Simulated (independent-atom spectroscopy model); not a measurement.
# X-ray reflectivity of HfN / Si / WO₃ / InSb / Al₂O₃

Simulated: specular X-ray reflectivity by Parratt recursion with Névot-Croce roughness and Henke factors; no beam divergence or background; θ is the grazing angle of incidence, not 2θ. Photon energy 8047.8 eV; layers from the top.

| layer | density (g/cm³) | thickness (nm) | roughness of its top (nm) |
| --- | --- | --- | --- |
| HfN | 12.25 | 21.5 | 0.81 |
| Si | 2.03 | 19.4 | 0.79 |
| WO₃ | 6.85 | 15.2 | 0.18 |
| InSb | 5.72 | 6.61 | 0.14 |
| Al₂O₃ | 3.95 | substrate | 0.25 |

(θ (°), log₁₀ R): (0.070, -0.01), (0.090, -0.01), (0.110, -0.02), (0.130, -0.02), (0.150, -0.02), (0.170, -0.03), (0.190, -0.03), (0.210, -0.04), (0.230, -0.04), (0.250, -0.05), (0.270, -0.05), (0.290, -0.06), (0.310, -0.07), (0.330, -0.08), (0.350, -0.09), (0.370, -0.10), (0.390, -0.12), (0.410, -0.16), (0.430, -0.22), (0.450, -0.38), (0.470, -0.76), (0.490, -1.04), (0.510, -1.04), (0.530, -0.97), (0.550, -0.99), (0.570, -1.19), (0.590, -1.84), (0.610, -2.38), (0.630, -1.57), (0.650, -1.46), (0.670, -1.56), (0.690, -1.72), (0.710, -1.98), (0.730, -2.20), (0.750, -2.33), (0.770, -3.14), (0.790, -2.63), (0.810, -1.98), (0.830, -1.89), (0.850, -2.08), (0.870, -2.43), (0.890, -2.80), (0.910, -3.26), (0.930, -3.15), (0.950, -3.06), (0.970, -3.47), (0.990, -2.97), (1.010, -2.52), (1.030, -2.44), (1.050, -2.63)

The reflectivity stays below one half from 0.45° on. Away from its ends the grid shows 5 minima deeper than 0.02 in log₁₀ R, and log₁₀ R is -2.6 at 1.05°. Above the critical angle this step would barely resolve the fastest fringes.
